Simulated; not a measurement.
TaAgO₃ (space group R-3c)

```xyz
10
Lattice="2.7064 1.5626 4.5726 -2.7064 1.5626 4.5726 0.0000 -3.1251 4.5726" Properties=species:S:1:pos:R:3 pbc="T T T"
Ta     0.0000     0.0000     6.8589
Ta     0.0000     0.0000     0.0000
O      0.4036    -1.5626     5.7157
O      1.1514     1.1308     5.7157
O     -1.5550     0.4317     5.7157
O     -1.1514    -1.1308     8.0020
O     -0.4036     1.5626     8.0020
O      1.5550    -0.4317     8.0020
Ag     0.0000     0.0000    10.2883
Ag     0.0000     0.0000     3.4294
```

The slice is a (1 -1 0 2) plane (indices of the conventional cell) through the point (0.325, 0.175, 0.750) (fractional), spanned by u = [1 0 -1] and v = [010] in vectors of this cell: u (5.41 Å) and v (5.54 Å, at 90° to u). It covers one period; positions are fractions (u, v).

The numbers are results of LDA (plane waves to 420 eV, PAW, scalar-relativistic), not measurements. k mesh 8×8×8. Near the nuclei the fields are pseudised (PAW); where an atom keeps semicore shells as valence, they peak there. Spin-orbit coupling is left out, though Ta is heavy. TaAgO3 is run without spin polarisation. TaAgO3 was relaxed with its symmetry unable to fall. The relaxation of TaAgO3 began in R3c and ended in this group.

Three fields on this plane, each scaled to ten steps between its own extremes (0 low, 9 high; the total valence density on a logarithmic scale, the potential cut 8 eV below its top; x marks points blanked near nuclei; v = 0 in the bottom row):

Map A
```
|xxxx74211235677766665568xxx|
|xxxx63200123456667898877xxx|
|xxx64210001234568xxxxx988xx|
|x7643100000123469xxxxxx8777|
|5443110000012347xxxxxxx9655|
|3221000001122358xxxxxxx9643|
|2110000012233457xxxxxxx9643|
|21000001234555579xxxxxx8643|
|43100012356777668xxxxx97665|
|6431001346xxxx76678998888x7|
|x64311235xxxxxx65556678xxxx|
|xx6422246xxxxxx6543457xxxxx|
|xx7532346xxxxxx6432357xxxxx|
|xx85434567xxxx6532235xxxxxx|
|xx86556666777653211247xxxxx|
|xx77889876665432100236xxxxx|
|x889xxxx986543210001346xxxx|
|778xxxxxx9643210000013467x7|
|569xxxxxxx74321000001134455|
|469xxxxxxx85322110000012233|
|469xxxxxxx75433221000001123|
|468xxxxxx975555432100001123|
|6679xxxxx866777653210001345|
|x88889987667xxxx64310013467|
|xxx87665556xxxxxx53211346xx|
|xxxx7543456xxxxxx6422246xxx|
|xxxx7532346xxxxxx6432357xxx|
|xxxx75322356xxxx76543458xxx|
```

Map B
```
|xxxx68889987653100000000xxx|
|xxxx79999998752000000000xxx|
|xxx78999999864000xxxxx000xx|
|x5789999999862000xxxxxx0001|
|5799999999975100xxxxxxx0003|
|6899999999975000xxxxxxx0003|
|7899999999975100xxxxxxx0004|
|79999999998752000xxxxxx0004|
|79999999987643000xxxxx00015|
|7899999987xxxx10000000000x4|
|x78999887xxxxxx10000000xxxx|
|xx6777776xxxxxx4310000xxxxx|
|xx4554444xxxxxx6654432xxxxx|
|xx22000012xxxx6787776xxxxxx|
|xx00000000135678998886xxxxx|
|xx00000000025789999997xxxxx|
|x000xxxx000046899999987xxxx|
|000xxxxxx0002689999999875x1|
|000xxxxxxx00157999999999753|
|000xxxxxxx00057999999999863|
|000xxxxxxx00157999999999874|
|000xxxxxx000257899999999974|
|1000xxxxx000346789999999974|
|x00000000001xxxx78999999874|
|xxx00000001xxxxxx78899987xx|
|xxxx0000134xxxxxx6777776xxx|
|xxxx2344566xxxxxx4444554xxx|
|xxxx46777876xxxx21000022xxx|
```

Map C
```
|xxxx95100147899742111138xxx|
|xxxx84100024665312465324xxx|
|xxx96200000122113xxxxx425xx|
|x9863100000000026xxxxxx3269|
|6642100000000004xxxxxxx5125|
|2210000000011014xxxxxxx7101|
|0000000001233113xxxxxxx6100|
|10000000136774226xxxxxx3111|
|42100001468998413xxxxx42355|
|8631000369xxxx83125653248x9|
|x96200148xxxxxx62111126xxxx|
|xx8410158xxxxxx8410026xxxxx|
|xx9510148xxxxxx8410159xxxxx|
|xx95100258xxxx9630026xxxxxx|
|xx82111124799874100169xxxxx|
|xx42356421356642000148xxxxx|
|x524xxxx631122100000269xxxx|
|623xxxxxx6200000000013689x9|
|215xxxxxxx40000000000124665|
|027xxxxxxx41011000000001221|
|016xxxxxxx31133210000000000|
|114xxxxxx622477631000000011|
|5324xxxxx314899864100001245|
|x84235652138xxxx96300013689|
|xxx62111126xxxxxx84100269xx|
|xxxx6200148xxxxxx8510148xxx|
|xxxx9510148xxxxxx8410159xxx|
|xxxx96201369xxxx85200159xxx|
```

Question: Assign the maps to these fields: electron localisation function (ELF); valence electron density; electrostatic potential energy of an electron, from the cell's mean.

Answer: A is the valence electron density; B is the electrostatic potential energy of an electron, from the cell's mean; C is the electron localisation function (ELF).
